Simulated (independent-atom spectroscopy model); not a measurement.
# Angle-resolved photoemission from 0.43 nm ZnSe on InP

Simulated: angle-resolved photoelectron peak ratio of a uniform film on a substrate, with effective attenuation lengths from TPP-2M inelastic mean free paths (nominal band gaps) corrected for elastic scattering by the single-scattering albedo, Dirac-Hartree-Slater cross sections, magic-angle geometry in the dipole approximation. Angles are from the surface normal. Film ZnSe (4.7 g/cm³) on InP (4.81 g/cm³), photon energy 1253.6 eV, peaks Zn 2p3/2 (film) and In 3d5/2 (substrate).

Attenuation lengths: 0.583 nm for the film peak in the film, 1.42 nm for the substrate peak in the film and 1.61 nm in the substrate.

The ratio is R = R∞·[1 − exp(−d/(L_f cos θ))]/exp(−d/(L_s cos θ)), with L_f and L_s the first two lengths and R∞ = 0.4969 the ratio of the bulk signals, which holds the third.

```csv
emission angle (°),film/substrate ratio
0,0.351
10,0.356
20,0.373
30,0.404
40,0.456
45,0.494
50,0.543
55,0.609
```
